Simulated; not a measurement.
NbCl4 in space group C2/m (No. 12; Nb on 4g, Cl on 4i, Cl on 4i, Cl on 8j) at seven volumes, DFT-r²SCAN+D4 with PAW potentials, shape and atoms relaxed at each. One row is withheld.

```tsv
V (Å³/atom)	P (GPa)	gap on the k-mesh (eV)
22.781	1.95	1.20
23.532	?	?
24.283	0.46	1.24
25.034	0.00	1.26
25.785	-0.34	1.27
26.536	-0.52	1.29
27.287	-0.66	1.30
```

Q: Fit the shown pressures and predict the withheld one.

A: P = (3/2)B₀(x^(7/2) − x^(5/2))[1 + (3/4)(B′ − 4)(x − 1)] with x = (V₀/V)^(2/3). Least squares on the six rows gives V₀ = 25.028 Å³/atom, B₀ = 12.8 GPa, B′ = 11.02. At V = 23.532, x = 1.0419 and P = 1.09 GPa. The run itself gave 1.10 GPa.

Q: Do the same for the gap.

A: A parabola in y = ln(V/V₀) gives E_g = 1.26 + (0.6)y + (-1)y² eV; at y = -0.0616 that is 1.22 eV. The run gave 1.22 eV.

The first step of the workflow began from a Materials Project structure, measured or hypothetical; the Crystallography Open Database files this formula in space group No. 12, but the cells were not matched. Its standing as an ambient phase is unchecked. The r²SCAN+D4 relaxation kept the symmetry of its start; whether a distortion lowers the energy is not shown. No spin polarisation was allowed. Scalar-relativistic: spin–orbit coupling is off unless named, which matters more the heavier the elements.

Potentials: the later of the program's two PAW sets.
